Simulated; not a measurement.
A plane-wave DFT run (scalar-relativistic PAW potentials unless the input names others): input and command.

```yaml
crystal:
  lattice:
    - [2.53875837, 0.0, 0.0]
    - [0.0, 2.53875837, 0.0]
    - [0.0, 0.0, 2.53875837]
  atoms:
    - { symbol: Hf, position: [0.0, 0.0, 0.0] }
    - { symbol: Pb, position: [0.5, 0.5, 0.5] }
basis:
  ecutwfc: 420
kpoints:
  mp_grid: { grid: [12, 12, 12] }
hamiltonian:
  xc: pbe
scf:
  occupations: { method: gaussian, width: 0.1 }
  max_iter: 80
output:
  forces: true
  eigenvalues: true
  stress: true
```

```bash
dft run input.yaml --threads 1 --pin off --max-ram 1331MiB --backend cpu --events-out ev --progress --plain --runs-dir out
```

Abridged log:
```
Basis set: ecut = 420 eV, 305 PW (Γ), exchange–correlation on 36×36×36 points (8 copies of the dense FFT grid, shifted against one another)
Bands: 24, of which v1, the nominal top of the filled ones, is band 20 counted from 1 (19 counted from 0)
Symmetry: 48 space group operations
k-points: 84 of 1728
SCF iter   1: F=—  HF=-27596.607824 eV  |F-HF|=—  |Δ(HF+E_count)|=         —  Δρ=3.96e-1  dr2=1.17e1  ethr=1.77e-3  ⟨swp⟩=10.7  Hψ=13900  notcnv=0
SCF iter   2: F=—  HF=-27593.914641 eV  |F-HF|=—  |Δ(HF+E_count)|=    2.69e0  Δρ=2.67e-1  dr2=5.22e0  ethr=1.77e-3  ⟨swp⟩=6.0  Hψ=6051  notcnv=0  defer=29
SCF iter   3: F=—  HF=-27591.936393 eV  |F-HF|=—  |Δ(HF+E_count)|=    1.98e0  Δρ=8.02e-2  dr2=1.16e0  ethr=1.77e-3  ⟨swp⟩=5.3  Hψ=7245  notcnv=0  defer=23
SCF iter   4: F=—  HF=-27591.232218 eV  |F-HF|=—  |Δ(HF+E_count)|=   7.04e-1  Δρ=1.58e-2  dr2=2.15e-2  ethr=1.77e-3  ⟨swp⟩=5.2  Hψ=6487  notcnv=0  defer=21
SCF iter   5: F=—  HF=-27591.276108 eV  |F-HF|=—  |Δ(HF+E_count)|=   4.39e-2  Δρ=4.02e-3  dr2=8.28e-4  ethr=5.37e-5  ⟨swp⟩=4.0  Hψ=5917  notcnv=0  defer=19
SCF iter   6: F=—  HF=-27591.281774 eV  |F-HF|=—  |Δ(HF+E_count)|=   5.67e-3  Δρ=2.18e-3  dr2=6.84e-4  ethr=2.07e-6  ⟨swp⟩=4.2  Hψ=6473  notcnv=0  defer=20
SCF iter   7: F=—  HF=-27591.281424 eV  |F-HF|=—  |Δ(HF+E_count)|=   3.50e-4  Δρ=1.98e-4  dr2=1.61e-6  ethr=1.71e-6  ⟨swp⟩=3.3  Hψ=4436  notcnv=0  defer=19
SCF iter   8: F=—  HF=-27591.281462 eV  |F-HF|=—  |Δ(HF+E_count)|=   3.87e-5  Δρ=1.54e-5  dr2=4.08e-8  ethr=2.50e-10  ⟨swp⟩=15.2  Hψ=23746  notcnv=0
SCF iter   9: F=-27591.281462 eV  HF=-27591.281462 eV  |F-HF|=1.09e-11  |Δ(HF+E_count)|=   2.85e-8  Δρ=2.45e-6  dr2=3.40e-10  ethr=1.02e-10  ⟨swp⟩=5.4  Hψ=12379  notcnv=0
SCF 1 converged in 9 iterations: F = -27591.281462 eV  dr2 = 3.40e-10
SCF converged after 9 iterations
Free energy (F): -27591.281462 eV
Harris-Foulkes:  -27591.281462 eV  (|F-HF|=1.09e-11)
Internal energy: -27591.275535 eV  (E = F + TS)
E sigma→0 (E₀):  -27591.278499 eV
Entropy (-TS):   -0.005927 eV (-2.963 meV/atom)
Fermi energy:    51.686246 eV
--- Forces (eV/Å), atoms counted from 1 ---
  atom   1  Hf     0.00000000     0.00000000     0.00000000
  atom   2  Pb     0.00000000     0.00000000     0.00000000
--- Stress (GPa, compression-positive) ---
      981.958304       0.000000       0.000000
        0.000000     981.958304       0.000000
        0.000000       0.000000     981.958304
  P = ⅓ Tr σ = 981.9583 GPa (9819.583 kbar)
```

The run was meant for a cell not far from equilibrium. What should be changed?

The fault is a lattice far too small (lattice vectors times 0.700). Setting it back cures it. The run converged all the same, with an energy at zero smearing 18.0 eV/atom above the reference's, pressure 981.96 GPa, largest force 0.000 eV/Å, no gap on the mesh, so convergence alone doesn't show that an input is right. A reference run of the cell with lattice vectors 3.6268 0.0000 0.0000; 0.0000 3.6268 0.0000; 0.0000 0.0000 3.6268 Å and the atoms in their places converged, and the end of its own relaxation has pressure 0.00 GPa, largest force 0.000 eV/Å, no gap on the mesh.

Cost: of two timed runs behind this (inputs of 2 atoms), the shorter took 5.5 s of wall time and the longer 27 s, on one thread (processor not recorded). For example: PBE cell relaxation, 27 s. The program was a development build.
